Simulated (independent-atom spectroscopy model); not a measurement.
Simulated: specular X-ray reflectivity by Parratt recursion with Névot-Croce roughness and Henke factors; no beam divergence or background; θ is the grazing angle of incidence, not 2θ. Photon energy 8047.8 eV (λ = 1.5406 Å).

Q: A film of WO₃ lies on SiC (density 3.21 g/cm³, roughness 0.72 nm). What thickness, density and surface roughness give this curve?

```
θ (°)  log₁₀ R
  0.1    -0.02
 0.15    -0.03
  0.2    -0.04
 0.25    -0.07
  0.3    -0.15
 0.35    -0.42
  0.4    -1.31
 0.45    -1.59
  0.5    -1.52
 0.55    -1.90
  0.6    -2.63
 0.65    -2.55
  0.7    -2.39
 0.75    -2.59
  0.8    -3.14
 0.85    -3.57
  0.9    -3.22
 0.95    -3.18
    1    -3.45
 1.05    -4.08
  1.1    -4.27
 1.15    -3.91
  1.2    -3.90
 1.25    -4.22
  1.3    -4.93
 1.35    -4.98
  1.4    -4.60
 1.45    -4.61
  1.5    -4.95
 1.55    -5.77
  1.6    -5.73
 1.65    -5.31
  1.7    -5.32
 1.75    -5.68
  1.8    -6.61
 1.85    -6.53
  1.9    -6.05
 1.95    -6.06
    2    -6.43
 2.05    -7.44
  2.1    -7.39
 2.15    -6.83
  2.2    -6.83
 2.25    -7.19
  2.3    -8.22
 2.35    -8.29
  2.4    -7.65
 2.45    -7.64
  2.5    -7.98
 2.55    -8.93
```

A: The curve was made with thickness 17.3 nm, density 6.54 g/cm³ and roughness 0.83 nm. In a fit the fringe spacing fixes the thickness, the fringe contrast, and the critical angle where the film's is the higher one, the density, and the decay at high angle the roughness. Three successive clear minima on this grid, from 1.8° to 2.35°, give λ/(2Δsin θ) ≈ 16 nm without a refraction correction.
